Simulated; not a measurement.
Input:

Mg₃Sb₂:
```cif
data_Mg3Sb2
_chemical_formula_sum 'Sb2 Mg3'
_space_group_name_H-M_alt 'P 1'
_space_group_IT_number 1
_cell_length_a 4.56806
_cell_length_b 4.56806
_cell_length_c 7.24331
_cell_angle_alpha 90.000
_cell_angle_beta 90.000
_cell_angle_gamma 120.000
loop_
_space_group_symop_operation_xyz
  'x, y, z'
loop_
_atom_site_label
_atom_site_type_symbol
_atom_site_fract_x
_atom_site_fract_y
_atom_site_fract_z
_atom_site_occupancy
Sb1 Sb 0.33333 0.66667 0.22872 1
Sb2 Sb 0.66667 0.33333 0.77128 1
Mg1 Mg 0.00000 0.00000 0.00000 1
Mg2 Mg 0.33333 0.66667 0.63365 1
Mg3 Mg 0.66667 0.33333 0.36635 1
```

This is the r²SCAN-relaxed structure.

Problem. All from r²SCAN (plane waves, PAW), unless another level is named. Predict the band gap.

Solution. 0.60 eV (indirect).

Problem. What about the formation energy from the elements (no fitted shifts)?

Solution. -0.49 eV/atom.

Problem. Give the hole effective mass.

Solution. 0.085, 1.1, 1.1 mₑ (principal values).

Problem. What about the gap with spin–orbit coupling?

Solution. 0.48 eV.

Space group P-3m1 (La2O3 or Ni2Al3 type). The r²SCAN relaxation kept the symmetry of its start. The references are the lowest solids computed at this level, not always the standard phases. Spin–orbit coupling is left out wherever it is not named.

Potentials: the later of the program's two PAW sets.
